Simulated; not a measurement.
Input file for the unnamed code:

Unnamed-code input:
```yaml
crystal:
  lattice:
    - [-2.1893929532, 2.1893929532, 3.2748040785]
    - [2.1893929532, -2.1893929532, 3.2748040785]
    - [2.1893929532, 2.1893929532, -3.2748040785]
  atoms:
    - { symbol: Si, position: [0.0, 0.0, 0.0] }
    - { symbol: C, position: [0.75, 0.25, 0.5] }
    - { symbol: O, position: [0.4135323376, 0.2766952172, 0.4269949863] }
    - { symbol: O, position: [0.8497002309, 0.9865373513, 0.5730050137] }
    - { symbol: O, position: [0.7233047828, 0.1502997691, 0.1368371205] }
    - { symbol: O, position: [0.0134626487, 0.5864676624, 0.8631628795] }
kpoints:
  mp_grid: { grid: [9, 9, 9] }
basis: { xc_grid: 2 }
hamiltonian:
  xc: pbesol
  pseudopotentials: { kind: paw }
scf:
  occupations: { method: gaussian, width: 0.01 }
relax:
  f_tol: 0.002
  max_steps: 60
  cell: { stress_tol: 0.03 }
output: { eigenvalues: true }
```

Output (shortened):

```
Relaxation: its limit of steps is 60 (relax.max_steps)
Pseudopotentials: kind: paw
Pseudopotential: Si, paw, valence charge 4
Pseudopotential: C, paw, valence charge 4
Pseudopotential: O, paw, valence charge 6
Functional definition: PBEsol
Crystal: 6 atoms, lattice volume = 62.790 Å³
Basis set: ecut = 420 eV, 1251 PW (Γ), exchange–correlation on 64×64×64 points (8 copies of the dense FFT grid, shifted against one another)
Bands: 22, of which v1, the nominal top of the filled ones, is band 16 counted from 1 (15 counted from 0)
Symmetry: 4 space group operations
Space group: I-4 (ITA 82), of the structure as read, at distance tolerance 4.0e-5 Å
k-points: 105 of 729 (time reversal used)
PAW frozen core: Si, regenerated for the run's functional, and the local potential with it
PAW frozen core: C, regenerated for the run's functional, and the local potential with it
PAW frozen core: O, regenerated for the run's functional, and the local potential with it
Initial wavefunctions: pseudopotential atomic-orbital guess
Eigensolver: davidson
Functional: x = pbesol(κ = 0.804, μ = 0.12345679012345678), c = pbesol(β = 0.046)
SCF iter   1: F=—  HF=-3112.805440 eV  |F-HF|=—  |Δ(HF+E_count)|=         —  Δρ=1.03e-2  dr2=4.68e-2  ethr=1.77e-3  ⟨swp⟩=6.5  Hψ=13012  notcnv=0
all-band conjugate gradients solve this SCF's bands
preconditioner: auto → none
SCF iter   2: F=—  HF=-3112.792949 eV  |F-HF|=—  |Δ(HF+E_count)|=   1.25e-2  Δρ=3.07e-3  dr2=3.26e-3  ethr=1.46e-4  ⟨swp⟩=2.1  Hψ=4761  notcnv=0  defer=172
SCF iter   3: F=—  HF=-3112.792369 eV  |F-HF|=—  |Δ(HF+E_count)|=   5.80e-4  Δρ=1.01e-3  dr2=2.61e-4  ethr=1.02e-5  ⟨swp⟩=2.0  Hψ=4169  notcnv=0  defer=172
SCF iter   4: F=—  HF=-3112.792535 eV  |F-HF|=—  |Δ(HF+E_count)|=   1.66e-4  Δρ=3.17e-4  dr2=2.62e-5  ethr=8.14e-7  ⟨swp⟩=2.1  Hψ=3707  notcnv=0  defer=172
SCF iter   5: F=—  HF=-3112.792569 eV  |F-HF|=—  |Δ(HF+E_count)|=   3.41e-5  Δρ=8.40e-5  dr2=1.67e-6  ethr=8.20e-8  ⟨swp⟩=2.0  Hψ=3643  notcnv=0  defer=172
SCF iter   6: F=-3112.792572 eV  HF=-3112.792571 eV  |F-HF|=1.69e-7  |Δ(HF+E_count)|=   2.73e-6  Δρ=1.59e-5  dr2=7.54e-8  ethr=3.13e-10  ⟨swp⟩=9.0  Hψ=11888  notcnv=0
SCF 1 converged in 6 iterations: F = -3112.792572 eV  dr2 = 7.54e-8
relax step   1: F+E_penalty+E_count = -3112.79257159 eV  Δ(F+E_penalty+E_count) = +0.000e0 eV  max|allowed force component| = 7.836e-4 eV/Å  Δτ_max = 0.0000 Å  P = -0.021 GPa  Ω = 62.790 Å³  (6 SCF iters, dr2 threshold 1.00e-7 eV, accepted)
Crystal: 6 atoms, lattice volume = 62.790 Å³
Initial density: handed on by an earlier stage of this run
Initial wavefunctions: pseudopotential atomic-orbital guess (no wavefunctions were taken with the density)
iter 1 solved again at ethr=9.54e-7 eV; its pass at ethr=3.10e-3 eV (dr2=3.05e-4 eV) is discarded
SCF iter   1: F=—  HF=-3112.792567 eV  |F-HF|=—  |Δ(HF+E_count)|=         —  Δρ=1.58e-5  dr2=7.23e-8  ethr=9.54e-7  ⟨swp⟩=3.6  Hψ=19887  notcnv=0
preconditioner: auto → none
SCF iter   2: F=—  HF=-3112.792572 eV  |F-HF|=—  |Δ(HF+E_count)|=   4.95e-6  Δρ=8.08e-6  dr2=1.39e-8  ethr=2.26e-10  ⟨swp⟩=2.6  Hψ=4364  notcnv=0
SCF iter   3: F=—  HF=-3112.792572 eV  |F-HF|=—  |Δ(HF+E_count)|=   5.61e-8  Δρ=2.53e-6  dr2=3.29e-9  ethr=4.33e-11  ⟨swp⟩=2.0  Hψ=3565  notcnv=0
SCF iter   4: F=—  HF=-3112.792572 eV  |F-HF|=—  |Δ(HF+E_count)|=   5.54e-9  Δρ=2.88e-7  dr2=4.91e-11  ethr=1.03e-11  ⟨swp⟩=2.0  Hψ=3559  notcnv=0
SCF iter   5: F=-3112.792572 eV  HF=-3112.792572 eV  |F-HF|=3.64e-12  |Δ(HF+E_count)|=  8.46e-11  Δρ=1.58e-7  dr2=9.94e-12  ethr=1.00e-12  ⟨swp⟩=6.0  Hψ=10701  notcnv=0
SCF 2 converged in 5 iterations: F = -3112.792572 eV  dr2 = 9.94e-12
relax step   2: F+E_penalty+E_count = -3112.79257162 eV  Δ(F+E_penalty+E_count) = -3.104e-8 eV  max|allowed force component| = 8.049e-4 eV/Å  Δτ_max = 0.0000 Å  P = -0.021 GPa  Ω = 62.790 Å³  stress off target by 2.72e-2 GPa  SCF on the basis re-selected at this cell (its energy is not comparable with the rows above)  (5 SCF iters)
basis re-selected at this cell: Δ(F+E_penalty+E_count) = -3.104e-8 eV, ΔP = +0.000 GPa vs the last step
the relaxation is at rest under the 4 symmetry operations that the run kept from its start: a minimum is not shown …
SCF converged after 5 iterations
Stability not checked (too_few_readings)
Free energy (F): -3112.792572 eV
Harris-Foulkes:  -3112.792572 eV  (|F-HF|=3.64e-12)
Internal energy: -3112.792572 eV  (E = F + TS)
E sigma→0 (E₀):  -3112.792572 eV
Fermi energy:    6.469766 eV
--- Per-component energies (eV) ---
  E_band       = -145.980373
  E_kinetic    = 841.460311
  E_local      = -2050.632393  (includes V_loc(G=0)·N_el)
  E_nonlocal   = 244.058647
  E_hartree    = 726.925885
  E_xc         = -393.056180
  E_vxc        = -479.188458  (∫ρ·V_xc dr)
  E_paw        = -1206.640198  (= ΣΔE_a)
  E_vpaw       = -155.540377  (= ΣTr[D̂ρ^β])
  E_aug_tail   = 0.010208  (compensation charges beyond the density's cutoff)
  E_ewald      = -1275.112665
  E_core_change = 0.193813  (= ΣΔE_core)
  E_smearing   =  0.000000  (= −TS)
  E_closure    = 0.000000  (closes the sum)
  Σ components = -3112.792572   (vs F -3112.792572, Δ=0.00e0)
  [band-id]    e_kinetic+e_local+e_nonlocal+2·e_hartree+e_vxc+e_vpaw+e_augmentation_tail = -145.980293   (vs E_band -145.980373, Δ=8.05e-5)
--- Forces (eV/Å), atoms counted from 1 ---
  atom   1  Si     0.00000000     0.00000000     0.00000000
  atom   2  C      0.00000000     0.00000000     0.00000000
  atom   3  O     -0.00080493     0.00030608    -0.00045832
  atom   4  O      0.00080493    -0.00030608    -0.00045832
  atom   5  O      0.00030608     0.00080493     0.00045832
  atom   6  O     -0.00030608    -0.00080493     0.00045832
  max |Σ_I F_I| component: 7.29e-17 eV/Å
--- Stress (GPa, compression-positive) ---
       -0.017740      -0.000004       0.000000
        0.000004      -0.017740       0.000000
        0.000000       0.000000      -0.027172
  P = ⅓ Tr σ = -0.0209 GPa (-0.209 kbar)
  The stress holds the Pulay correction. Without it, at fixed plane waves, as pw.x and ABINIT print it: P = -0.8631 GPa
  The stress includes an estimate of the error left by incomplete SCF convergence (largest component -0.0001 GPa).
--- Band table (eV; the first three rows and the last of 105) ---
  k-point 0: bands = ["-18.9922", "-14.9200", "-14.9200", "-14.6436", "-8.4701", "-4.6268", "-4.6268", "-3.8993", "-0.3689", "0.7684", "1.1992", "1.8436", "1.8436", "2.0477", "2.6563", "2.6563", "9.9560", "11.2896", "13.3231", "13.3231", "14.8467", "15.9176"]
  k-point 1: bands = ["-18.9394", "-15.0348", "-14.9304", "-14.6680", "-8.3093", "-4.7464", "-4.5328", "-3.8302", "-0.4036", "0.8239", "1.2519", "1.6428", "1.8158", "1.9604", "2.6632", "2.6866", "10.2789", "11.4258", "13.0901", "13.3304", "14.7841", "15.6645"]…
  k-point 2: bands = ["-18.7949", "-15.3205", "-14.9535", "-14.7377", "-7.8772", "-5.0391", "-4.2798", "-3.6980", "-0.4787", "0.9036", "1.0073", "1.3669", "1.7575", "1.9648", "2.7033", "2.7557", "11.0247", "11.6860", "12.6344", "13.5159", "14.5759", "15.2127"]…
  k-point 104: bands = ["-18.4175", "-15.8851", "-15.0389", "-15.0236", "-6.1614", "-5.3148", "-3.8554", "-3.7851", "-0.1907", "-0.1585", "0.4347", "0.9012", "1.1170", "1.8187", "2.9695", "2.9742", "12.0146", "12.2241", "12.5492", "12.6591", "14.1428", "16.1617"]
  band table: 22 of 22 bands, residual norms ≤ 1.0e-3 eV
--- Relaxed structure (1 steps of the walk, 1 accepted, 1 SCFs on fresh bases) ---
  F+E_penalty+E_count = -3112.79257162 eV   max|allowed force component| = 8.049e-4 eV/Å   (the final SCF, on the basis selected at the relaxed cell)
to start a new deck from the relaxed geometry:
  cell:  # Å, volume = 62.7903 Å³
    - [-2.1893929532, 2.1893929532, 3.2748040785]
    - [2.1893929532, -2.1893929532, 3.2748040785]
    - [2.1893929532, 2.1893929532, -3.2748040785]
  atoms:
    - { symbol: Si, position: [0.0, 0.0, 0.0] }
    - { symbol: C, position: [0.7499999999999999, 0.25000000000000006, 0.49999999999999994] }
    - { symbol: O, position: [0.41353233762499997, 0.276695217175, 0.4269949862999999] }
    - { symbol: O, position: [0.8497002308749999, 0.9865373513249999, 0.5730050136999999] }
    - { symbol: O, position: [0.7233047828249999, 0.1502997691249999, 0.13683712044999993] }
    - { symbol: O, position: [0.013462648674999966, 0.5864676623749999, 0.8631628795499999] }
```

Cost: very roughly 40 core-seconds on shared cores.

The start of the workflow was typed in or built on a structure type; neither database checked (COD, Materials Project) lists it. Whether it is the stable phase at ambient conditions was not checked. The cell was relaxed with PBEsol under the symmetry of its start; its stability against distortions is not shown here.

Potentials: the later of the program's two PAW sets.

The unnamed code is a plane-wave DFT program.
